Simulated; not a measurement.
From formation energies to a reaction energy: YAl2N3

Theory: DFT PBE, scalar-relativistic, plane waves, PAW. All cells share a 420 eV cutoff and Γ-centred k meshes spaced at most about 0.3 Å⁻¹ (2π included). No spin polarisation.

Energies over the elements count from the elements' standard structures at the same level (N₂ as a molecule), with no fitted energy shifts.

All energies are static (0 K, no zero-point motion).

A trial structure of YAl2N3 (reached from: Y and Al ordered on zinc blende sites; relaxed: space group P3m1 (No. 156), a = 3.296 Å, c = 8.320 Å) has a formation energy of -1.151 eV/atom. At its composition the lowest mixture among the elements and 8 reference phases computed alike (others may be missing) consists of these:

| phase | source | ΔE_f (eV/atom) |
| --- | --- | --- |
| AlN (P6_3mc) | COD | -1.368 |
| YN (Fm-3m) | textbook type | -1.699 |

**Question.** Write the balanced decomposition and find its energy per atom, per formula unit and per mole of formula units.

**Answer.** Balancing Y, Al and N gives YAl2N3 → 2 AlN + YN. The left side holds 6 atoms, and the products take 4/6 (AlN) and 2/6 (YN) of them. The mixture therefore lies at 4/6 × (-1.368) + 2/6 × (-1.699) = -1.478 eV/atom. The reaction energy is -1.478 − (-1.151) = -0.327 eV/atom. Times 6 atoms that is -1.962 eV per YAl2N3, and times 96.485 it is -189 kJ per mole of YAl2N3. Decomposition is downhill, so the trial structure is unstable against this mixture.
